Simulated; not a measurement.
One crystal and one scan (energy against volume) at two levels, PBE (plane waves to 420 eV, PAW, scalar-relativistic) and r2SCAN (plane waves to 500 eV, PAW, scalar-relativistic), each from its own relaxed cell and on its own mesh. The cell shown is that of PBE.

Cu3Au (Cu3Au type)

```xyz
4
Lattice="3.7805 0.0000 0.0000 0.0000 3.7805 0.0000 0.0000 0.0000 3.7805" Properties=species:S:1:pos:R:3 pbc="T T T"
Cu     0.0000     1.8903     1.8903
Cu     1.8903     0.0000     1.8903
Cu     1.8903     1.8903     0.0000
Au     0.0000     0.0000     0.0000
```

This relaxed cell (volume V₀) is scaled evenly in all directions, its shape held. Symmetry pins the atoms to their sites.

E stands for the smeared free energy. Cu3Au is run without spin polarisation. Cu3Au was relaxed with its symmetry unable to fall. Spin-orbit coupling is left out, though Au is heavy. Percentages come from the unrounded values. Both scans cover V/V₀ from 0.900 to 1.100.

Results of PBE:

| Property | Result |
|---|---|
| Lattice constant a (Å) | 3.781 |
| Pressure at the smallest volume (GPa) | 19.7 |
| Energy cost of the largest compression (meV/atom) | 75 |
| Energy cost of the largest expansion (meV/atom) | 49 |
| Bulk modulus B₀ (third-order Birch-Murnaghan fit) (GPa) | 141.9 |
| Pressure for 5 % compression (fit) (GPa) | 8.3 |

### Question
Estimate the r2SCAN values.

### Answer
| quantity | r2SCAN | PBE − r2SCAN |
|---|---|---|
| Lattice constant a (Å) | 3.735 | +0.046 (+1.2 %) |
| Pressure at the smallest volume (GPa) | 22.3 | -2.6 (-11 %) |
| Energy cost of the largest compression (meV/atom) | 81 | -6 (-8 %) |
| Energy cost of the largest expansion (meV/atom) | 53 | -4 (-8 %) |
| Bulk modulus B₀ (third-order Birch-Murnaghan fit) (GPa) | 160.3 | -18.4 (-11 %) |
| Pressure for 5 % compression (fit) (GPa) | 9.4 | -1.1 (-11 %) |

PBE gives the higher value for: lattice constant a. PBE gives the lower value for: pressure at the smallest volume; energy cost of the largest compression; energy cost of the largest expansion; bulk modulus B₀; pressure for 5 % compression. Neither level is exact: the differences show how much the result hangs on the functional.

(A scan under strain: stresses follow from slopes of the energy per volume, elastic moduli from its curvatures.)
